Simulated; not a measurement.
Input file for the program:

Input:
```yaml
crystal:
  lattice:
    - [-1.6333535953, 1.6333535953, 1.6333535953]
    - [1.6333535953, -1.6333535953, 1.6333535953]
    - [1.6333535953, 1.6333535953, -1.6333535953]
  atoms:
    - { symbol: Nb, position: [0.0, 0.0, 0.0] }
kpoints:
  mp_grid: { grid: [18, 18, 18] }
  band_path:
    path:
      - [[0.0, 0.0, 0.0], [0.5, -0.5, 0.5], [0.0, 0.0, 0.5], [0.0, 0.0, 0.0], [0.25, 0.25, 0.25], [0.5, -0.5, 0.5]]  # Γ-H-N-Γ-P-H
      - [[0.25, 0.25, 0.25], [0.0, 0.0, 0.5]]  # P-N
    npoints: 18
basis: { xc_grid: 2 }
hamiltonian:
  xc: pbe
  dispersion: d3bj
  pseudopotentials: { kind: paw }
scf:
  n_extra_bands: 8
  convergence: { dr2_threshold: 0.0000000001 }
  occupations: { method: gaussian, width: 0.1 }
checkpoint: { write: metal.run }
output:
  forces: true
  stress: true
  eigenvalues: true
  cutoff_correction: 700 eV
  dos:
    e_range: [-15.0, 12.0]
    de: 0.05
    nscf_kmesh: { grid: [27, 27, 27] }
    projected: { site_lists: { cell: [Nb] } }
```

Output (shortened):

```
Pseudopotential: Nb, paw, valence charge 13
Functional definition: PBE
Crystal: 1 atoms, lattice volume = 17.430 Å³
Basis set: ecut = 420 eV, 321 PW (Γ), exchange–correlation on 40×40×40 points (8 copies of the dense FFT grid, shifted against one another)
Bands: 15, of which v1, the nominal top of the filled ones, is band 7 counted from 1 (6 counted from 0)
Symmetry: 48 space group operations
Space group: Im-3m (ITA 229), of the structure as read, at distance tolerance 2.6e-5 Å
k-points: 195 of 5832
SCF iter   1: F=—  HF=-4553.033140 eV  |F-HF|=—  |Δ(HF+E_count)|=         —  Δρ=4.19e-3  dr2=2.10e-3  ethr=1.77e-3  ⟨swp⟩=5.1  Hψ=15685  notcnv=0  defer=10
preconditioner: auto → none
SCF iter   2: F=—  HF=-4553.032724 eV  |F-HF|=—  |Δ(HF+E_count)|=   4.16e-4  Δρ=1.71e-3  dr2=2.43e-4  ethr=1.61e-5  ⟨swp⟩=2.1  Hψ=5075  notcnv=0  defer=51
SCF iter   3: F=—  HF=-4553.032727 eV  |F-HF|=—  |Δ(HF+E_count)|=   2.89e-6  Δρ=4.15e-4  dr2=1.43e-5  ethr=1.87e-6  ⟨swp⟩=1.0  Hψ=2448  notcnv=0  defer=51
SCF iter   4: F=—  HF=-4553.032728 eV  |F-HF|=—  |Δ(HF+E_count)|=   1.03e-6  Δρ=3.19e-5  dr2=5.01e-8  ethr=1.10e-7  ⟨swp⟩=1.0  Hψ=2448  notcnv=0  defer=51
SCF iter   5: F=—  HF=-4553.032728 eV  |F-HF|=—  |Δ(HF+E_count)|=   1.14e-7  Δρ=2.43e-6  dr2=6.48e-10  ethr=3.85e-10  ⟨swp⟩=2.6  Hψ=3661  notcnv=0  defer=51
SCF iter   6: F=-4553.032728 eV  HF=-4553.032728 eV  |F-HF|=1.82e-12  |Δ(HF+E_count)|=  1.75e-10  Δρ=2.98e-7  dr2=3.51e-12  ethr=1.00e-12  ⟨swp⟩=7.2  Hψ=11233  notcnv=0
SCF 1 converged in 6 iterations: F = -4553.032728 eV  dr2 = 3.51e-12
NSCF: frozen V_eff on 110 k-points
NSCF: frozen V_eff on 560 k-points
SCF converged after 6 iterations
Free energy (F): -4553.032728 eV
Harris-Foulkes:  -4553.032728 eV  (|F-HF|=1.82e-12)
Internal energy: -4553.024904 eV  (E = F + TS)
E sigma→0 (E₀):  -4553.028816 eV
Entropy (-TS):   -0.007824 eV (-7.824 meV/atom)
Estimated correction to a cutoff of 700 eV: -0.000633 eV
Fermi energy:    18.456016 eV
--- Per-component energies (eV) ---
  E_band       = -58.267045
  E_kinetic    = 396.664407
  E_local      = -674.165003  (includes V_loc(G=0)·N_el)
  E_nonlocal   = 120.104416
  E_hartree    = 210.461971
  E_xc         = -176.248560
  E_vxc        = -213.907379  (∫ρ·V_xc dr)
  E_paw        = -3073.553335  (= ΣΔE_a)
  E_vpaw       = -107.887419  (= ΣTr[D̂ρ^β])
  E_aug_tail   = 0.000007  (compensation charges beyond the density's cutoff)
  E_ewald      = -1355.527135
  E_disp       = -0.761670  (pairwise vdW)
  E_smearing   = -0.007824  (= −TS)
  E_closure    =  0.000000  (closes the sum)
  Σ components = -4553.032728   (vs F -4553.032728, Δ=0.00e0)
  [band-id]    e_kinetic+e_local+e_nonlocal+2·e_hartree+e_vxc+e_vpaw+e_augmentation_tail = -58.267030   (vs E_band -58.267045, Δ=1.52e-5)
--- Forces (eV/Å), atoms counted from 1 ---
  atom   1  Nb     0.00000000     0.00000000     0.00000000
  max |Σ_I F_I| component: 0.0 eV/Å
--- Stress (GPa, compression-positive) ---
       -0.000152       0.000000       0.000000
        0.000000      -0.000152       0.000000
        0.000000       0.000000      -0.000152
  P = ⅓ Tr σ = -0.0002 GPa (-0.002 kbar)
--- Band table (eV; the first three rows and the last of 195) ---
  k-point 0: bands = ["-35.8342", "-11.0724", "-11.0724", "-11.0724", "12.5012", "18.8157", "18.8157", "18.8157", "21.8353", "21.8353", "32.6847", "32.6847", "32.6847", "43.9941", "43.9941"]
  k-point 1: bands = ["-35.8259", "-11.1217", "-11.0872", "-11.0728", "12.6341", "18.7324", "18.7967", "18.9433", "21.7027", "21.8349", "32.7966", "32.9120", "32.9988", "42.8169", "43.5678"]
  k-point 2: bands = ["-35.8020", "-11.2619", "-11.1297", "-11.0741", "13.0139", "18.5023", "18.7161", "19.3213", "21.4212", "21.8406", "33.0770", "33.5740", "33.7961", "41.1295", "42.5728"]
  k-point 194: bands = ["-35.3568", "-12.0963", "-12.0963", "-12.0963", "14.5437", "14.5437", "24.2958", "24.2958", "24.2958", "27.8185", "27.8185", "27.8185", "37.7204", "39.7173", "39.7173"]
```

Cost: roughly 16 core-seconds on shared cores.

The PBE+D3(BJ) relaxation kept the symmetry of its start. The run is not spin-polarised. The pairwise dispersion correction was not fitted to metals. Scalar-relativistic: spin–orbit coupling is off unless named, which matters more the heavier the elements.

Potentials: the later of the program's two PAW sets.

The program is a plane-wave DFT code.
